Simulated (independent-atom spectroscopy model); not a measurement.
Simulated ion backscattering from a thin film (Rutherford cross sections with L'Ecuyer screening, mean atomic weights, no energy loss or resonances); ideal resolution, and atoms about as light as the ion give no peak. Conditions: 2.3 MeV ⁴He ions, scattering angle 170°.

**Question.** Which composition gives this spectrum?

```
energy (keV)  relative intensity
        1791                21.2
        1831                72.7
        2072               100.0
```

In this model the signal per atom, relative to the largest, is 0.212 for the peak at 1791, 0.242 for the peak at 1831, 1.00 for the peak at 2072.

A. Eu₂Ga₃Cu
B. EuGaCu
C. Eu₂Ga₂Cu
D. EuGa₃Cu

**Answer.** D. Assignments: 1791 Cu, 1831 Ga, 2072 Eu. Intensity over signal per atom gives Cu 21.2/0.212 ≈ 100, Ga 72.7/0.242 ≈ 300, Eu 100.0/1.00 ≈ 100, in the ratio 1 : 3 : 1.
